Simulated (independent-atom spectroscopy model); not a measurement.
# X-ray reflectivity of LiF / Si

Simulated: specular X-ray reflectivity by Parratt recursion with Névot-Croce roughness and Henke factors; no beam divergence or background; θ is the grazing angle of incidence, not 2θ. Photon energy 8047.8 eV; layers from the top.

```
layer  density (g/cm³)  thickness (nm)  roughness of its top (nm)
  LiF             2.32            8.45                       0.81
   Si             2.33       substrate                       0.62
```

```csv
θ (°),log₁₀ R
0.1,0.00
0.15,-0.01
0.2,-0.02
0.25,-0.96
0.3,-1.64
0.35,-2.05
0.4,-2.32
0.45,-2.51
0.5,-2.68
0.55,-2.85
0.6,-3.05
0.65,-3.26
0.7,-3.49
0.75,-3.72
0.8,-3.93
0.85,-4.09
0.9,-4.20
0.95,-4.29
1,-4.37
1.05,-4.48
1.1,-4.61
1.15,-4.78
1.2,-4.98
1.25,-5.21
1.3,-5.42
1.35,-5.59
1.4,-5.69
1.45,-5.75
1.5,-5.80
1.55,-5.88
1.6,-6.00
1.65,-6.17
1.7,-6.38
1.75,-6.64
1.8,-6.92
1.85,-7.16
1.9,-7.28
1.95,-7.31
2,-7.31
2.05,-7.36
2.1,-7.46
2.15,-7.62
2.2,-7.85
2.25,-8.15
2.3,-8.54
2.35,-8.99
```

The reflectivity stays below one half from 0.25° on. Away from its ends the grid shows no minima deeper than 0.02 in log₁₀ R, and log₁₀ R is -9.0 at 2.35°.
